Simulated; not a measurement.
According to plane-wave PAW PBE, AlN in the rock salt structure (Fm-3m) relaxes to a = 4.071 Å. Al has 6 nearest neighbours from 2.04 Å (octahedral); N has 6 nearest neighbours from 2.04 Å (octahedral). Against the elements it lies at -1192 meV/atom, with no fitted shifts.

The Kohn–Sham gap is 4.44 eV (indirect). The valence maximum lies at Γ and the conduction minimum at X (3 equivalent valleys). Electrons at the band edge weigh 0.33, 0.33, 0.58 mₑ (principal values).

The bulk modulus is 251 GPa.

This is a known high-pressure phase of the composition, computed here at zero pressure and temperature. Symmetry was held in the PBE relaxation; its stability against distortions is not shown here. The volume moved by -32 % from the start of the relaxation. The references are the lowest solids computed at this level, not always the standard phases (solids in place of the gases).

Potentials: the later of the program's two PAW sets.
